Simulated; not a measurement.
# CsCl-type ThAs

Computed with an electronic-structure code (plane waves, PAW, 420 eV cutoff): LDA, scalar-relativistic, no spin polarisation, 10×10×10 k-mesh, Gaussian smearing of 0.05 eV. The datasets are the program's generated set soft_2.

```
CELL_PARAMETERS angstrom
3.57982 0.00000 0.00000
0.00000 3.57982 0.00000
0.00000 0.00000 3.57982
ATOMIC_POSITIONS crystal
Th 0.00000 0.00000 0.00000
As 0.50000 0.50000 0.50000
```

The start was a prototype's sites filled with these elements. The Crystallography Open Database lists the compound in space group Fm-3m (rock salt), so this is a trial structure.

The cell is relaxed to zero pressure at this level.

The cell has space group Pm-3m (read at 0.01 Å). In it the stress is -0.02, -0.02, -0.02, 0.00, 0.00, 0.00 GPa and the largest force component 0.000 eV/Å. Each change below starts from this cell, without further relaxation. Stress is in GPa, positive in compression, in the order xx, yy, zz, yz, xz, xy; energies are counted from the cell above and are free energies with the smearing's entropy, which match forces and stress in a metal.

Problem. What happens when atom 1 (Th) is moved by 0.02 Å along y?

Solution. The energy changes by 0.9 meV per cell, and the force on it along the shift is -0.094 eV/Å (−F/u = 4.69 eV/Å²). Stress: 0.00, -0.01, 0.00, 0.00, 0.00, 0.00.
```
atom  Fx (eV/Å)      Fy     Fz
 Th1      0.000  -0.094  0.000
 As2      0.000   0.094  0.000
```

Problem. What stress follows from an engineering strain of -1 % in xz, atoms carried along?

Solution. 0.00, 0.00, 0.00, 0.00, 0.47, 0.00 GPa; the energy changes by 0.7 meV per cell.
The change of the stress over the strain gives a clamped-atom stiffness of about 47 GPa for this component.

These numbers lack spin–orbit coupling. The cell is a metal with an odd number of electrons, and spin polarisation wasn't tried.

Run times: 3 timed runs behind this (LDA single point; inputs of 2 atoms) took 3.6 to 4.1 s of wall time each, on 4 threads (processor not recorded). The program was a development build.
